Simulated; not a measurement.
An input:

Input:
```yaml
crystal:
  lattice:
    - [5.5686369264, 0.0, 0.0]
    - [0.0, 5.5686369264, 0.0]
    - [0.0, 0.0, 3.2049959536]
  atoms:
    - { symbol: B, position: [0.1782812799, 0.1782812799, 0.0] }
    - { symbol: B, position: [0.8217187201, 0.8217187201, 0.0] }
    - { symbol: P, position: [0.819393246, 0.180606754, 0.0] }
    - { symbol: P, position: [0.180606754, 0.819393246, 0.0] }
    - { symbol: P, position: [0.680606754, 0.680606754, 0.5] }
    - { symbol: P, position: [0.319393246, 0.319393246, 0.5] }
    - { symbol: B, position: [0.3217187201, 0.6782812799, 0.5] }
    - { symbol: B, position: [0.6782812799, 0.3217187201, 0.5] }
kpoints:
  mp_grid: { grid: [5, 5, 9] }
basis: { xc_grid: 2 }
hamiltonian:
  xc: pbe
  pseudopotentials: { paw: { folder: ./paw }, kind: paw }
scf:
  occupations: { method: gaussian, width: 0.01 }
relax:
  f_tol: 0.01
  max_steps: 60
  cell: { stress_tol: 0.015 }
output: { eigenvalues: true }
```

Question: How many symmetry operations and irreducible k-points will the run report?

Answer: 16 operations, 30 of 225 k-points.

Question: With a cutoff of 420 eV, how many plane waves at Γ?

Answer: 1967.

It took very roughly 30 core-seconds on shared server cores.

Space group P4_2/mnm. The start of the workflow was typed in or built on a structure type; neither database checked (COD, Materials Project) lists it. It is not the phase usual at ambient conditions (space group No. 216). Symmetry was held in the PBE relaxation; its stability against distortions is not shown here.

Potentials: the earlier of the program's two PAW sets.

The program is a plane-wave DFT code.
